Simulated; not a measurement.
Au:
```
CELL_PARAMETERS angstrom
      2.74089     0.00000     0.00000
     -1.37044     2.37368     0.00000
      0.00000     0.00000    26.00000
ATOMIC_POSITIONS crystal
  Au 0.00000 0.00000 0.50000
```
Free-standing layer in the xy plane with vacuum along z and no interaction between images.

Relaxed with PBE.

All from PBE in a plane-wave PAW code, unless another level is named. Give the electronic character.

metallic.

And the gap with spin–orbit coupling?

none.

Give the work function.

5.50 eV.

Space group P6/mmm (flat triangular-type). The layer was typed in or built on a layer type; whether it exists free-standing was not checked. It is flat by the symmetry kept. The cell was relaxed with PBE under the symmetry of its start; whether a distortion lowers the energy is not shown. Scalar-relativistic: spin–orbit coupling is off unless named, which matters more the heavier the elements.

Potentials: the later of the program's two PAW sets.
